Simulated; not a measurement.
The relaxed structure here is a generated cell of VSi2: the first start was made by placing the elements on the sites of a structure type, and the end was not matched to a known phase here, so it may be hypothetical.

The end point of a relaxation of VSi2. Space group P-62m (No. 189). All values below come from PBE (plane waves to 420 eV, PAW, scalar-relativistic).

```cif
data_Si6V3
_chemical_formula_sum 'Si6 V3'
_space_group_name_H-M_alt 'P-62m'
_space_group_IT_number 189
_space_group_name_Hall 'P -6 -2'
_cell_length_a 6.70030
_cell_length_b 6.70030
_cell_length_c 3.29609
_cell_angle_alpha 90.000
_cell_angle_beta 90.000
_cell_angle_gamma 120.000
loop_
_atom_site_label
_atom_site_type_symbol
_atom_site_symmetry_multiplicity
_atom_site_Wyckoff_symbol
_atom_site_fract_x
_atom_site_fract_y
_atom_site_fract_z
_atom_site_occupancy
Si1 Si 3 f 0.00000 0.26813 0.00000 1
Si2 Si 3 g 0.37155 0.37155 0.50000 1
V1 V 1 b 0.00000 0.00000 0.50000 1
V2 V 2 c 0.33333 0.66667 0.00000 1
```

For VSi2, the volume per atom is 14.24 Å³, the band gap is zero (metallic) and the density of states at the Fermi level is about 0.96 states/eV/atom (0.05 eV Fermi–Dirac broadening, 8×8×14 k-mesh). The magnetic moment is net 0.36 μB/atom, ferromagnetic. The shortest distances is Si–V 2.44 Å; Si–Si 2.77 Å; V–V 3.30 Å. The k-mesh is 8×8×14.

Spin state reached: ferromagnetic (net 0.36 μB/atom), from parallel starting moments; other spin orders were not run from this start.

The run could not lose the symmetry of its start, so the end can be a saddle point.
